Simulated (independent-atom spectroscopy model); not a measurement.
Electron backscattering and penetration of Li₃Ag₂

Material: Li₃Ag₂, density 4.875 g/cm³ (from a DFT-relaxed cell). Monte Carlo simulation with 6000 electron tracks, free-atom Dirac elastic cross sections and the Joy-Luo stopping power; no straggling, secondaries or channelling.

Beam tilt 45° from the normal.

| beam (keV) | backscatter coefficient | mean exit energy / beam energy | depth holding 99 % of tracks (nm) | median deposition depth (nm) | radius holding 90 % of exits (nm) |
| --- | --- | --- | --- | --- | --- |
| 3 | 0.43 | 0.72 | 95 | 25 | 54 |
| 10 | 0.46 | 0.76 | 580 | 160 | 340 |
| 25 | 0.48 | 0.76 | 2600 | 710 | 1500 |

Run: 0.83 s of CPU time on 1 thread of Intel(R) Xeon(R) Processor @ 2.60GHz (shared host), peak memory 0.87 GiB.
